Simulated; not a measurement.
WN2 in space group P6_3/mmc (No. 194; W on 2d, N on 4e) at seven volumes, plane-wave PAW LDA, shape and atoms relaxed at each. One row is withheld.

| V (Å³/atom) | P (GPa) |
|---|---|
| 8.405 | 44.58 |
| 8.682 | 27.33 |
| 8.959 | 12.59 |
| 9.236 | 0.00 |
| 9.513 | -10.76 |
| 9.790 | -19.93 |
| 10.067 | ? |

### Question
Fit the shown pressures and predict the withheld one.

### Answer
Third-order Birch–Murnaghan: P = (3/2)B₀(x^(7/2) − x^(5/2))[1 + (3/4)(B′ − 4)(x − 1)] with x = (V₀/V)^(2/3). Least squares on the six rows gives V₀ = 9.236 Å³/atom, B₀ = 387.2 GPa, B′ = 4.22. At V = 10.067, x = 0.9442 and P = -27.82 GPa. The run itself gave -27.75 GPa.

The first step of the workflow began from a Materials Project structure, measured or hypothetical; the Crystallography Open Database copy checked does not list it. Its standing as an ambient phase is unchecked. Symmetry was held in the LDA relaxation; whether a distortion lowers the energy is not shown. The run is not spin-polarised. Scalar-relativistic: spin–orbit coupling is off unless named, which matters more the heavier the elements.

Potentials: the later of the program's two PAW sets.
